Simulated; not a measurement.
## La3Cu8Ni12Bi: frames of a relaxation, 3 La, 1 Bi on the 4 sites of La, cell and atoms relaxed

Level of theory: PBE, no spin polarisation, scalar-relativistic; plane waves to 420 eV (PAW set soft_2), k-mesh 4×4×4.

Positions in Å and forces in eV/Å; free energies count from the last frame, each frame in a plane-wave basis chosen at its own cell.

```
24
Lattice="2.529 4.381 -4.002 -2.529 -4.381 -4.002 -7.588 4.381 0.000" Properties=species:S:1:pos:R:3:forces:R:3 pbc="T T T" step=1 dE=0.316eV
Cu   -2.553    7.319   -3.989   -0.114   -0.031   -0.004
Cu   -2.511   -1.455   -3.980   -0.099   -0.298   -0.208
Cu    0.007    2.893   -4.004    0.314    0.142   -0.075
Cu   -5.054    2.898   -3.994   -0.088    0.084   -0.067
Cu   -2.547    1.438   -3.986    0.106   -0.022   -0.162
Cu   -5.071    5.848   -3.992    0.108    0.144   -0.018
Cu   -7.598    1.439   -4.005   -0.132   -0.102    0.157
Cu   -2.545    1.468    0.001    0.277   -0.162   -0.171
La   -5.076   -0.014   -3.981    0.111    0.075   -0.113
La   -0.003   -0.032   -4.023    0.064    0.137   -0.018
Bi    0.010    0.014   -0.030   -0.126    0.004   -0.033
La   -2.498    4.357   -4.035   -0.263    0.093    0.086
Ni   -5.069    4.383   -1.977    0.016   -0.069   -0.293
Ni   -2.520   -0.016   -5.996    0.041    0.103   -0.053
Ni   -2.528   -0.014   -1.963    0.099    0.142   -0.235
Ni   -5.019    4.349   -5.987   -0.088    0.182    0.058
Ni   -1.260    2.214   -2.024   -0.151   -0.189    0.213
Ni   -6.328    2.181   -6.013    0.050    0.031    0.186
Ni   -6.338    2.226   -1.962   -0.033   -0.131   -0.305
Ni   -1.285    2.213   -6.048    0.054   -0.174    0.451
Ni   -3.822    2.208   -2.039    0.221   -0.140    0.446
Ni    1.261    2.164   -2.012   -0.092    0.070    0.168
Ni    1.287    2.152   -6.003   -0.229    0.091    0.009
Ni   -3.795    2.164   -5.998   -0.044    0.020   -0.021
```

```
24
Lattice="2.540 4.400 -4.000 -2.540 -4.400 -4.000 -7.588 4.381 0.000" Properties=species:S:1:pos:R:3:forces:R:3 pbc="T T T" step=8 dE=0.000eV
Cu   -2.712    7.424   -3.915    0.002   -0.001   -0.001
Cu   -2.553   -1.620   -3.932    0.002   -0.002   -0.004
Cu    0.119    3.009   -3.932    0.003   -0.001   -0.004
Cu   -4.988    2.872   -3.946   -0.002    0.001   -0.003
Cu   -2.603    1.495   -3.946    0.002   -0.002   -0.003
Cu   -5.037    5.986   -3.932   -0.002    0.003   -0.005
Cu   -7.710    1.358   -3.932   -0.003    0.000   -0.005
Cu   -2.338    1.342    0.085   -0.003    0.001   -0.001
La   -5.101   -0.079   -3.989    0.000    0.000    0.002
La   -0.002   -0.007   -4.408    0.001    0.000    0.002
Bi   -0.001   -0.008   -0.752    0.001    0.001    0.003
La   -2.489    4.446   -3.989    0.000    0.000    0.003
Ni   -5.048    4.376   -2.017    0.001    0.005    0.003
Ni   -2.606   -0.019   -5.884   -0.002   -0.005    0.000
Ni   -2.543   -0.009   -2.018   -0.002   -0.006    0.003
Ni   -4.985    4.386   -5.884    0.003    0.006    0.000
Ni   -1.271    2.195   -2.018    0.004    0.003    0.003
Ni   -6.297    2.113   -5.884   -0.003   -0.005    0.000
Ni   -6.320    2.172   -2.017   -0.005   -0.004    0.003
Ni   -1.293    2.254   -5.884    0.003    0.005    0.000
Ni   -3.795    2.183   -1.865    0.000    0.000    0.005
Ni    1.250    2.160   -1.964    0.001    0.001    0.002
Ni    1.287    2.225   -5.964   -0.001   -0.002    0.001
Ni   -3.795    2.183   -6.023    0.000    0.000   -0.002
```

Caveats: a metal with Cr, Mn, Fe, Co or Ni was run without spin, and may be magnetic.

Timing: a run of the PBE cell relaxation behind this (24 atoms in its input) took 16 min of wall time on 8 threads of Arm Neoverse V1, with a peak memory of 4.8 GiB. Command: `dft run input.yaml --threads 8 --pin off --max-ram 14336MiB --backend cpu --events-out ev --progress --plain --runs-dir out`. The host was shared, and the program was a development build.
